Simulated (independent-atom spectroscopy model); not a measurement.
**Nb: photoelectron survey**

Material: Nb, density 8.57 g/cm³ (nominal value). Peak areas are calculated for a homogeneous solid (computed cross sections, dipole angular factors, TPP-2M paths, tabulated binding energies of the elements, no chemical shifts). The TPP-2M gap parameter is set to 0, which shortens the paths if the solid is an insulator. Listed are full shells bound by more than 14 eV, with kinetic energy above 150 eV and area above 1 % of the strongest (a doublet is listed only if both partners pass the cuts on binding and kinetic energy, and then whole if its stronger partner passes 1 %); Auger lines and the 2s levels of N, O and F are left out, and shallow levels are bands in real solids.

Input settings:

```yaml
task: "xps"
elements: ["Nb"]
counts: [1]
density: 8.57   # g/cm^3
photon_energy: 1486.7   # eV
source_analyser_angle: 60   # deg
valence_electrons: 5
tpp_gap_parameter: 0.0   # eV
```

Conditions: photon energy 1486.7 eV, 60° between source and analyser.

| binding energy (eV) | assignment | relative intensity |
| --- | --- | --- |
| 30.8 | Nb 4p3/2 | 16.7 |
| 32.6 | Nb 4p1/2 | 8.7 |
| 56.4 | Nb 4s | 8.8 |
| 202.3 | Nb 3d5/2 | 92.6 |
| 205.0 | Nb 3d3/2 | 63.8 |
| 360.6 | Nb 3p3/2 | 100.0 |
| 376.1 | Nb 3p1/2 | 50.6 |
| 466.6 | Nb 3s | 38.5 |
